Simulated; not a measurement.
An unnamed-code run. Input:

Unnamed-code input:
```yaml
crystal:
  lattice:
    - [1.5773861073, 0.9107042937, 2.3302718665]
    - [-1.5773861073, 0.9107042937, 2.3302718665]
    - [0.0, -1.8214085873, 2.3302718665]
  atoms:
    - { symbol: Cd, position: [0.0, 0.0, 0.0] }
kpoints:
  mp_grid: { grid: [16, 16, 16] }
  band_path:
    path:
      - [[0.0, 0.0, 0.0], [0.5, 0.5, 0.5], [0.7315092931, 0.2684907069, 0.5]]  # Γ-T-H_2
      - [[0.5, -0.2684907069, 0.2684907069], [0.5, 0.0, 0.0], [0.0, 0.0, 0.0], [0.3842453535, -0.3842453535, 0.0]]  # H_0-L-Γ-S_0
      - [[0.6157546465, 0.0, 0.3842453535], [0.5, 0.0, 0.5], [0.0, 0.0, 0.0]]  # S_2-F-Γ
    npoints: 16
basis: { xc_grid: 2 }
hamiltonian:
  xc: lda
  pseudopotentials: { kind: paw }
scf:
  n_extra_bands: 8
  convergence: { dr2_threshold: 0.0000000001 }
  occupations: { method: gaussian, width: 0.1 }
checkpoint: { write: metal.run }
output:
  forces: true
  stress: true
  eigenvalues: true
  cutoff_correction: 700 eV
  dos:
    e_range: [-15.0, 12.0]
    de: 0.05
    nscf_kmesh: { grid: [24, 24, 24] }
    projected: { site_lists: { cell: [Cd] } }
```

Output (shortened):

```
Pseudopotentials: kind: paw
Pseudopotential: Cd, paw, valence charge 20
Functional definition: SPW92
Crystal: 1 atoms, lattice volume = 20.085 Å³
Basis set: ecut = 420 eV, 379 PW (Γ), exchange–correlation on 40×40×40 points (8 copies of the dense FFT grid, shifted against one another)
Bands: 18, of which v1, the nominal top of the filled ones, is band 10 counted from 1 (9 counted from 0)
Symmetry: 12 space group operations
Space group: R-3m (ITA 166), of the structure as read, at distance tolerance 2.7e-5 Å
k-points: 417 of 4096
PAW frozen core: Cd, regenerated for the run's functional, and the local potential with it
Initial wavefunctions: pseudopotential atomic-orbital guess
Eigensolver: davidson
Functional: x = slater, c = lda
SCF iter   1: F=—  HF=-8117.877177 eV  |F-HF|=—  |Δ(HF+E_count)|=         —  Δρ=1.03e-2  dr2=1.44e-2  ethr=1.77e-3  ⟨swp⟩=5.0  Hψ=35328  notcnv=0  defer=288
all-band conjugate gradients solve this SCF's bands
preconditioner: auto → none
SCF iter   2: F=—  HF=-8117.872525 eV  |F-HF|=—  |Δ(HF+E_count)|=   4.65e-3  Δρ=3.28e-3  dr2=1.24e-3  ethr=7.22e-5  ⟨swp⟩=2.0  Hψ=13089  notcnv=0  defer=387
SCF iter   3: F=—  HF=-8117.872167 eV  |F-HF|=—  |Δ(HF+E_count)|=   3.58e-4  Δρ=8.68e-4  dr2=3.10e-5  ethr=6.20e-6  ⟨swp⟩=2.2  Hψ=8417  notcnv=0  defer=387
SCF iter   4: F=—  HF=-8117.872171 eV  |F-HF|=—  |Δ(HF+E_count)|=   4.27e-6  Δρ=7.23e-5  dr2=2.74e-7  ethr=1.55e-7  ⟨swp⟩=2.8  Hψ=11494  notcnv=0  defer=387
SCF iter   5: F=—  HF=-8117.872187 eV  |F-HF|=—  |Δ(HF+E_count)|=   1.52e-5  Δρ=5.55e-6  dr2=3.14e-9  ethr=1.37e-9  ⟨swp⟩=1.0  Hψ=6275  notcnv=0  defer=387
SCF iter   6: F=-8117.872187 eV  HF=-8117.872187 eV  |F-HF|=2.73e-12  |Δ(HF+E_count)|=  7.17e-10  Δρ=7.20e-8  dr2=3.70e-13  ethr=1.00e-12  ⟨swp⟩=7.9  Hψ=30258  notcnv=0
SCF 1 converged in 6 iterations: F = -8117.872187 eV  dr2 = 3.70e-13
NSCF: frozen V_eff on 115 k-points
NSCF: frozen V_eff on 1313 k-points
SCF converged after 6 iterations
Free energy (F): -8117.872187 eV
Harris-Foulkes:  -8117.872187 eV  (|F-HF|=2.73e-12)
Internal energy: -8117.870261 eV  (E = F + TS)
E sigma→0 (E₀):  -8117.871224 eV
Entropy (-TS):   -0.001925 eV (-1.925 meV/atom)
Estimated correction to a cutoff of 700 eV: -0.001756 eV
Fermi energy:    15.587681 eV
--- Per-component energies (eV) ---
  E_band       = -374.529253
  E_kinetic    = 505.911110
  E_local      = -2812.197279  (includes V_loc(G=0)·N_el)
  E_nonlocal   = 39.323118
  E_hartree    = 1327.117501
  E_xc         = -176.471577
  E_vxc        = -222.632284  (∫ρ·V_xc dr)
  E_paw        = -3945.964193  (= ΣΔE_a)
  E_vpaw       = -539.168942  (= ΣTr[D̂ρ^β])
  E_aug_tail   = 0.000011  (compensation charges beyond the density's cutoff)
  E_ewald      = -3056.355520
  E_core_change = 0.766569  (= ΣΔE_core)
  E_smearing   = -0.001925  (= −TS)
  E_closure    =  0.000000  (closes the sum)
  Σ components = -8117.872187   (vs F -8117.872187, Δ=0.00e0)
  [band-id]    e_kinetic+e_local+e_nonlocal+2·e_hartree+e_vxc+e_vpaw+e_augmentation_tail = -374.529265   (vs E_band -374.529253, Δ=-1.28e-5)
--- Forces (eV/Å), atoms counted from 1 ---
  atom   1  Cd     0.00000000     0.00000000     0.00000000
  max |Σ_I F_I| component: 0.0 eV/Å
--- Stress (GPa, compression-positive) ---
       -0.000912       0.000000       0.000000
        0.000000      -0.000912       0.000000
        0.000000       0.000000      -0.000393
  P = ⅓ Tr σ = -0.0007 GPa (-0.007 kbar)
  The stress holds the Pulay correction. Without it, at fixed plane waves, as pw.x and ABINIT print it: P = -0.0285 GPa
  The stress includes an estimate of the error left by incomplete SCF convergence (largest component 0.0000 GPa).
--- Band table (eV; the first three rows and the last of 417) ---
  k-point 0: bands = ["-87.2255", "-48.3289", "-48.3289", "-48.3207", "6.1576", "6.1717", "6.1717", "6.6272", "6.9461", "6.9461", "28.6471", "29.8838", "29.8838", "33.8310", "34.0629", "34.0629", "35.0797", "38.0019"]
  k-point 1: bands = ["-87.2253", "-48.3305", "-48.3291", "-48.3214", "6.1559", "6.1814", "6.2658", "6.6514", "6.9426", "6.9428", "28.2044", "29.2195", "29.8521", "33.5415", "34.1546", "34.4810", "35.8502", "37.3397"]
  k-point 2: bands = ["-87.2249", "-48.3353", "-48.3295", "-48.3230", "6.1114", "6.2041", "6.5231", "6.7769", "6.9386", "6.9458", "26.2574", "29.0680", "29.7543", "33.1950", "34.3212", "34.3560", "36.4496", "36.9828"]
  k-point 416: bands = ["-87.2185", "-48.3911", "-48.3440", "-48.3440", "5.7119", "6.3086", "6.3086", "7.4512", "7.4512", "13.6364", "15.7833", "27.1004", "27.1004", "27.5604", "31.7424", "31.7424", "33.8829", "42.6254"]
  band table: 18 of 18 bands, residual norms ≤ 1.0e-3 eV
```

Cost: very roughly 30 core-seconds on shared cores.

The first step of the workflow began from a Materials Project structure, measured or hypothetical; the Crystallography Open Database copy checked does not list it. It is not the phase usual at ambient conditions (space group No. 194). The LDA relaxation kept the symmetry of its start. An LDA elastic run (28×28×28 k-mesh, 0.1 eV Fermi–Dirac smearing) finds the phase mechanically unstable, but narrowly: the lowest eigenvalue of the elastic tensor is about −2 GPa, and shear constants of metals are sensitive to mesh and smearing. Axis ratios of metals converge slowly with the k-mesh, so a and c are less sure than the volume. Spin–orbit coupling is left out wherever it is not named.

Potentials: the later of the program's two PAW sets.

The unnamed code is a plane-wave DFT program.
